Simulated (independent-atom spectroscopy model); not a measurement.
k-ratios are calculated against notional pure-element standards by Monte Carlo with 8000 tracks; absorption is included, secondary fluorescence is not, and H to Be give no line.

Question: At 15 keV and take-off angle 52.5° a compound of density 9.758 g/cm³ gives the k-ratios Sn Lα 0.513, Au Mα 0.411. It holds only these elements. What is its simplest formula?

Answer: The composition follows by iterating the matrix correction: Sn₂Au, with mass fractions Sn 54.6 %, Au 45.4 %. The matrix corrections, mass fraction over k-ratio, are Sn 1.06, Au 1.10; the escaping fractions of the generated X-rays are Sn 0.83, Au 0.77.

Run: 0.59 s of CPU time on 1 thread of Intel(R) Xeon(R) Processor @ 2.60GHz (shared host), peak memory 0.87 GiB. The time includes the standards where they had not yet been cached.
